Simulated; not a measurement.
Phonons of a relaxed structure of AgCl by density-functional perturbation theory (low response-accuracy setting, no LO–TO term) at Γ and zone-boundary points with q components 0 or ½ of the primitive reciprocal vectors. Computed with r2SCAN (plane waves to 500 eV, PAW, scalar-relativistic). Γ-centred k-mesh 10×10×10, Fermi–Dirac smearing 0.05 eV. The values are rounded to 5 cm⁻¹; in metals and narrow-gap cells they move by 10 % and more with mesh and smearing.

```
AgCl
1.0
    0.00000     2.77252     2.77252
    2.77252     0.00000     2.77252
    2.77252     2.77252     0.00000
Cl Ag
1 1
Direct
  0.00000   0.00000   0.00000
  0.50000   0.50000   0.50000
```

Space group Fm-3m (No. 225), rock salt type.

Question: Are there soft modes? Where, and how strong?

Answer: No instability shows at these points (nothing beyond 15i cm⁻¹, the threshold used here). Other wavevectors were not sampled, so this does not prove stability.

Question: Give the phonon wavenumbers.

Answer: 
| q | wavenumbers (cm⁻¹; i marks imaginary) |
|---|---|
| Γ | 0 (×3), 115 (×3) |
| L (½, 0, 0) | 65 (×4), 100, 195 |
| X (½, ½, 0) | 30 (×2), 50, 150 (×2), 185 |

No spin polarisation in the result.
